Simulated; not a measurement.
# Property card for V$_{2}$SiB$_{2}$

V2SiB2:
```cif
data_B2SiV2
_chemical_formula_sum 'V2 Si1 B2'
_space_group_name_H-M_alt 'P 1'
_space_group_IT_number 1
_cell_length_a 2.97467
_cell_length_b 2.97467
_cell_length_c 6.56816
_cell_angle_alpha 90.000
_cell_angle_beta 90.000
_cell_angle_gamma 120.000
loop_
_space_group_symop_operation_xyz
  'x, y, z'
loop_
_atom_site_label
_atom_site_type_symbol
_atom_site_fract_x
_atom_site_fract_y
_atom_site_fract_z
_atom_site_occupancy
V1 V 0.33333 0.66667 0.72222 1
V2 V 0.33333 0.66667 0.27778 1
Si1 Si 0.00000 0.00000 0.00000 1
B1 B 0.00000 0.00000 0.50000 1
B2 B 0.66667 0.33333 0.50000 1
```

Space group P-6m2 (No. 187); conventional cell a = b = 2.975 Å, c = 6.568 Å, α = β = 90.00°, γ = 120.00°.

Method: r²SCAN in a plane-wave PAW code. The cell and atoms are relaxed at this level. Other levels are named where they apply.

Cell and energy:

```
Quantity                                                       Value
-----------------------------------------------------  -------------
Volume per atom                                             10.07 Å³
Density                                                   5.00 g/cm³
Formation energy from the elements (no fitted shifts)  -0.67 eV/atom
```

Electronic structure:

```
Property                                                                     Value
------------------------------------  --------------------------------------------
Electronic character                                             metallic (no gap)
Density of states at the Fermi level  0.44 states/eV per atom (mean over ±0.08 eV)
```

Magnetism:

```
Property                                          Result
--------------  ----------------------------------------
Magnetic order  non-magnetic (starting moments vanished)
```

Mechanics:

```
Property                              Value
----------------------------------  -------
Bulk modulus (Birch–Murnaghan fit)  229 GPa
Pressure derivative B′                  4.1
```

Charges:

```
Property                                       Value
-------------  -------------------------------------
Bader charges  V +1.09, Si -0.74, B -0.72 to -0.71 e
```

The start of the workflow was typed in or built on a structure type; neither database checked (COD, Materials Project) lists it. Its standing as an ambient phase is unchecked. Symmetry was held in the r²SCAN relaxation; whether a distortion lowers the energy is not shown. The workflow began spin-polarised and lost its moments. The references are the lowest solids computed at this level, not always the standard phases.

Potentials: the earlier of the program's two PAW sets. The files were generated under PBE; for other functionals the program regenerates the frozen cores, and for LDA and PBEsol the local potential too.
